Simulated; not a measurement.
Relaxed-ion elastic tensor of TiPbO₃ in space group P4mm (No. 99; Ti on 1b, Pb on 1a, O on 1b, O on 2c) in GPa (Voigt order), LDA (plane waves, PAW); density 8.36 g/cm³, 12.05 Å³ per atom.

```
 286   117  90.3   0.0   0.0   0.0
 117   286  90.3   0.0   0.0   0.0
90.3  90.3  92.4   0.0   0.0   0.0
 0.0   0.0   0.0  62.0   0.0   0.0
 0.0   0.0   0.0   0.0  62.0   0.0
 0.0   0.0   0.0   0.0   0.0   105
```

Q: Is the crystal mechanically stable?

A: Yes: the smallest eigenvalue of C is 46.7 GPa.

Q: Work out the Voigt, Reuss and Hill averages.

A: K_V = 140, K_R = 92.4, K_H = 116; G_V = 70.4, G_R = 53.4, G_H = 61.9 GPa.

Q: Give Young's modulus, Poisson's ratio, Pugh's ratio and the universal anisotropy index.

A: E = 9KG/(3K + G) = 158 GPa; ν = 0.27; K/G = 1.88 (ductile by the Pugh limit of 1.75); A_U = 5G_V/G_R + K_V/K_R − 6 = 2.10.

Q: Estimate the sound speeds and the Debye temperature.

A: v_l = √((K + 4G/3)/ρ) = 4880 m/s, v_t = √(G/ρ) = 2720 m/s, mean 3030 m/s; Θ = (h/k)(3n/4πV)^(1/3) v_m = 394 K.

Q: How much does each axis shrink under pressure?

A: Linear compressibilities β_i = Σ_j S_ij (j = 1 to 3): x 0.10, y 0.10, z 11 per TPa.

Symmetry was held in the LDA relaxation; phonons on a q-mesh show no instability. The run is not spin-polarised. Spin–orbit coupling is left out wherever it is not named.

Potentials: the later of the program's two PAW sets.
